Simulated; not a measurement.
Data:

Co2Sn3Se3:
```yaml
crystal:
  lattice:
    - [6.17695, 3.56626, 5.02627]
    - [-6.17695, 3.56626, 5.02627]
    - [0.00000, -7.13253, 5.02627]
  atoms:
    - { symbol: Co, position: [0.23895, 0.74127, 0.24501] }
    - { symbol: Co, position: [0.76105, 0.25873, 0.75499] }
    - { symbol: Co, position: [0.24501, 0.23895, 0.74127] }
    - { symbol: Co, position: [0.75499, 0.76105, 0.25873] }
    - { symbol: Co, position: [0.74127, 0.24501, 0.23895] }
    - { symbol: Co, position: [0.25873, 0.75499, 0.76105] }
    - { symbol: Co, position: [0.74299, 0.74299, 0.74299] }
    - { symbol: Co, position: [0.25701, 0.25701, 0.25701] }
    - { symbol: Sn, position: [0.15605, 0.32679, 0.99847] }
    - { symbol: Sn, position: [0.84395, 0.67321, 0.00153] }
    - { symbol: Sn, position: [0.99847, 0.15605, 0.32679] }
    - { symbol: Sn, position: [0.00153, 0.84395, 0.67321] }
    - { symbol: Sn, position: [0.32679, 0.99847, 0.15605] }
    - { symbol: Sn, position: [0.67321, 0.00153, 0.84395] }
    - { symbol: Sn, position: [0.17254, 0.49987, 0.65644] }
    - { symbol: Sn, position: [0.82746, 0.50013, 0.34356] }
    - { symbol: Sn, position: [0.65644, 0.17254, 0.49987] }
    - { symbol: Sn, position: [0.34356, 0.82746, 0.50013] }
    - { symbol: Sn, position: [0.49987, 0.65644, 0.17254] }
    - { symbol: Sn, position: [0.50013, 0.34356, 0.82746] }
    - { symbol: Se, position: [0.34034, 0.00132, 0.84533] }
    - { symbol: Se, position: [0.65966, 0.99868, 0.15467] }
    - { symbol: Se, position: [0.84533, 0.34034, 0.00132] }
    - { symbol: Se, position: [0.15467, 0.65966, 0.99868] }
    - { symbol: Se, position: [0.00132, 0.84533, 0.34034] }
    - { symbol: Se, position: [0.99868, 0.15467, 0.65966] }
    - { symbol: Se, position: [0.50321, 0.65439, 0.84049] }
    - { symbol: Se, position: [0.49679, 0.34561, 0.15951] }
    - { symbol: Se, position: [0.84049, 0.50321, 0.65439] }
    - { symbol: Se, position: [0.15951, 0.49679, 0.34561] }
    - { symbol: Se, position: [0.65439, 0.84049, 0.50321] }
    - { symbol: Se, position: [0.34561, 0.15951, 0.49679] }
```

This is the r²SCAN-relaxed structure. x, y and z are the axes in which the lattice vectors are written.

Task: All from r²SCAN (plane waves, PAW), unless another level is named. Estimate the formation energy from the elements (no fitted shifts).

Result: -0.35 eV/atom.

Task: And the band gap?

Result: 0.65 eV (smallest direct gap 0.66 eV).

Task: Next, the valence-band maximum?

Result: at Γ.

Task: Give the conduction-band minimum.

Result: off the standard path, at k = (-0.031, -0.016, 0.104) in fractions of the reciprocal vectors.

Space group R-3. The workflow started from a Materials Project entry (that database holds measured and hypothetical structures alike); the Crystallography Open Database copy checked does not list it. Its standing as an ambient phase is unchecked. The r²SCAN relaxation kept the symmetry of its start; whether a distortion lowers the energy is not shown. No spin polarisation was allowed. The references are the lowest solids computed at this level, not always the standard phases. Scalar-relativistic: spin–orbit coupling is off unless named, which matters more the heavier the elements.

Potentials: the later of the program's two PAW sets.
